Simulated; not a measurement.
A starting guess for TiTe2:

```xyz
3
Lattice="2.0088 1.1598 6.0902 -2.0088 1.1598 6.0902 0.0000 -2.3196 6.0902" Properties=species:S:1:pos:R:3 pbc="T T T"
Ti     0.0000     0.0000     0.0000
Te     0.0000     0.0000     4.6042
Te     0.0000     0.0000    13.6664
```

### Question
What pressure and largest force component does the unnamed program at the PBE level (PAW) find here?

### Answer
2.0 GPa and 0.80 eV/Å.

### Question
Cell and atoms are relaxed under the start's symmetry. What changes?

### Answer
The volume grows by 5.6 % and the energy changes by -111 meV/atom; space group R-3m. Structure at the end of this first relaxation, on a coarse k-mesh:
```xyz
3
Lattice="1.8790 1.0848 7.3512 -1.8790 1.0848 7.3512 0.0000 -2.1697 7.3512" Properties=species:S:1:pos:R:3 pbc="T T T"
Ti     0.0000     0.0000     0.0000
Te     0.0000     0.0000     5.6099
Te     0.0000     0.0000    16.4438
```

A made-up cell: these elements were put on the sites of a structure type; neither database checked (COD, Materials Project) lists it. COD files the formula under space group No. 164, so this cell is another polymorph or a model. Whether it is the stable phase at ambient conditions was not checked. Symmetry was held in the PBE relaxation; its stability against distortions is not shown here. The run is not spin-polarised. A crystal of weakly bound layers computed without a dispersion correction: the cell and the soft elastic constants depend strongly on that. Scalar-relativistic: spin–orbit coupling is off unless named, which matters more the heavier the elements.

Potentials: the later of the program's two PAW sets.
